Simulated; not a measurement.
WSe2:
```xyz
6
Lattice="-2.5054 2.5054 5.8010 2.5054 -2.5054 5.8010 2.5054 2.5054 -5.8010" Properties=species:S:1:pos:R:3 pbc="T T T"
W      0.0000     0.0000     5.8010
W      2.5054     0.0000     2.9005
Se     0.0000     0.0000     3.2695
Se     2.5054     0.0000     0.3690
Se     2.5054     0.0000     5.4320
Se     0.0000     0.0000     8.3325
```

Relaxed with PBE. Special points in fractions of this cell's reciprocal vectors: Γ (0.000, 0.000, 0.000); X (0.000, 0.000, 0.500); P (0.250, 0.250, 0.250); N (0.000, 0.500, 0.000); M (0.500, 0.500, -0.500); S (0.297, 0.703, -0.297); S0 (-0.297, 0.297, 0.297); R (-0.093, 0.093, 0.500); G (0.500, 0.500, -0.093).

Q: List the band energies nearest the Fermi level at these points for PBE (plane waves, PAW).

A: In eV from the Fermi level; about four levels below and three above (degenerate sets whole), none deeper than 8.9 eV; points with the same levels are listed once. The three levels at -1.49 at Γ are a pair and a single level that nearly coincide, given at one common value; tetragonal symmetry allows no threefold level.

```
k                          below                above
-  -----------------------------  -------------------
Γ  -1.49 -1.49 -1.49 -1.34 -0.67  0.02 0.02 0.93 0.93
X        -0.79 -0.79 -0.21 -0.21  1.17 1.17 1.68 1.68
P        -2.99 -2.99 -1.38 -1.38  0.66 0.66 0.67 0.67
N        -2.07 -1.56 -0.32 -0.32       0.34 0.40 1.48
M        -1.20 -1.20 -1.10 -1.10  0.37 0.37 1.11 1.11
S        -2.08 -2.03 -0.64 -0.10       0.20 0.64 1.46
R        -0.89 -0.89 -0.25 -0.25  1.02 1.02 1.53 1.53
```

Space group I4_1/amd (anatase). The cell is a constructed one: a structure type filled with these elements; neither database checked (COD, Materials Project) lists it. It is not the phase usual at ambient conditions (space group No. 194). The cell was relaxed with PBE under the symmetry of its start; whether a distortion lowers the energy is not shown. No spin polarisation was allowed. Spin–orbit coupling is left out wherever it is not named.

Potentials: the later of the program's two PAW sets.
